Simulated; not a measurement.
YN:
```
YN
1.0
    0.00000     2.45300     2.45300
    2.45300     0.00000     2.45300
    2.45300     2.45300     0.00000
Y N
1 1
Direct
  0.50000   0.50000   0.50000
  0.00000   0.00000   0.00000
```

Relaxed with PBE.

Task: Give charges and volumes of the independent atoms from Bader basins, PBE (plane waves, PAW).

Result: 

```json
[
 {"atom": "Y1", "Bader charge (e)": "+1.89", "Bader volume (Å³)": "13.3"},
 {"atom": "N2", "Bader charge (e)": "-1.89", "Bader volume (Å³)": "16.2"}
]
```

Space group Fm-3m (rock salt). The cell was relaxed with PBE under the symmetry of its start. The run is not spin-polarised.

Potentials: the later of the program's two PAW sets.
